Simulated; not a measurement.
An input:

Input:
```yaml
crystal:
  lattice:
    - [-2.107713245, 2.107713245, 2.107713245]
    - [2.107713245, -2.107713245, 2.107713245]
    - [2.107713245, 2.107713245, -2.107713245]
  atoms:
    - { symbol: Ca, position: [0.0, 0.0, 0.0] }
kpoints:
  mp_grid: { grid: [14, 14, 14] }
basis: { xc_grid: 2 }
hamiltonian:
  xc: lda
  pseudopotentials: { kind: paw }
scf:
  occupations: { method: gaussian, width: 0.1 }
relax:
  f_tol: 0.002
  max_steps: 60
  cell: { stress_tol: 0.004 }
output: { eigenvalues: true }
```

Task: How many symmetry operations and irreducible k-points will the run report?

Result: 48 operations, 104 of 2744 k-points.

Task: With a cutoff of 420 eV, how many plane waves at Γ?

Result: 683.

It took about 6 core-seconds (a rough figure) on shared server cores.

Space group Im-3m (bcc (W type)). This is a known high-temperature phase of the composition, computed here at zero pressure and temperature. The LDA relaxation kept the symmetry of its start; whether a distortion lowers the energy is not shown. The volume is over 15 % below that of the filed experimental cell (the input above starts from an already relaxed one): LDA overbinds, and the calculation leaves out the thermal expansion of this hot phase.

Potentials: the later of the program's two PAW sets.

The program is a plane-wave DFT code.
